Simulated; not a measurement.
This cell of PbS (rock salt) is off equilibrium:

```xyz
4
Lattice="0.0000 5.8457 5.8457 2.9228 2.9228 5.8457 2.9228 2.9228 0.0000" Properties=species:S:1:pos:R:3 pbc="T T T"
Pb     0.0000     0.0074     0.0000
Pb     2.9228     5.8383     2.9228
S      2.9228     3.0162     2.9228
S      2.9228     5.7523     5.8457
```

Method: LDA (plane waves to 420 eV, PAW, scalar-relativistic). k mesh 14×14×14 (Γ-centred), Fermi-Dirac smearing 0.05 eV. Stress and pressure are positive under compression. PbS was relaxed with its symmetry unable to fall. Spin-orbit coupling is left out, though Pb is heavy. The relaxation of PbS began in Pnma and ended in this group.

Q: What forces act on the atoms (eV/Å, Cartesian)?

A: 
```json
[
 {"atom": "Pb1", "Fx": "0.000", "Fy": "-0.079", "Fz": "0.000"},
 {"atom": "Pb2", "Fx": "0.000", "Fy": "0.079", "Fz": "0.000"},
 {"atom": "S3", "Fx": "0.000", "Fy": "-0.144", "Fz": "0.000"},
 {"atom": "S4", "Fx": "0.000", "Fy": "0.144", "Fz": "0.000"}
]
```

Q: Give the stress tensor in GPa and the pressure.

A: 
```
   0.02     0.00     0.00
   0.00     0.53     0.00
   0.00     0.00     0.02
```
The pressure, a third of the trace, is 0.19 GPa.

(A displaced cell: forces are minus the slopes of the energy, force constants its curvatures, and phonons follow from these.)
